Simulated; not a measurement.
PI$_{2}$:
```
CELL_PARAMETERS angstrom
     -1.82854    -0.87241    -6.82728
     -1.00706    -6.72162     0.00000
     -4.20790     0.00000     0.00000
ATOMIC_POSITIONS crystal
  P  0.03846 0.85887 0.38147
  P  0.96154 0.14113 0.61853
  I  0.34748 0.77134 0.57093
  I  0.65252 0.22866 0.42907
  I  0.80065 0.68223 0.82544
  I  0.19935 0.31777 0.17456
```

x, y and z are the axes in which the lattice vectors are written.

Task: Give the high-frequency dielectric tensor and the Born effective charge tensors of the independent atoms from DFPT, DFT-LDA with PAW potentials.

Result: 
ε∞:
```
 6.56  -0.83   0.68
-0.83   7.21   0.27
 0.68   0.27   9.50
```
Z* of atom 1 (P), rows: field, columns: displacement, in e:
```
 1.04  -0.08   0.11
-0.46   1.31   0.01
-0.10   0.46   1.71
```
Z* of atom 3 (I), rows: field, columns: displacement, in e:
```
-0.61   0.12   0.01
 0.33  -0.65   0.41
 0.01   0.33  -0.60
```
Z* of atom 5 (I), rows: field, columns: displacement, in e:
```
-0.44  -0.04  -0.12
 0.12  -0.66  -0.42
 0.09  -0.80  -1.11
```

Space group P-1. The workflow started from an entry of the Crystallography Open Database (COD, 120 K). Whether it is the stable phase at ambient conditions was not checked. The LDA relaxation kept the symmetry of its start; its stability against distortions is not shown here. A crystal of weakly bound molecules computed without a dispersion correction: the cell and the soft elastic constants depend strongly on that. Spin–orbit coupling is left out wherever it is not named.

Potentials: the later of the program's two PAW sets.
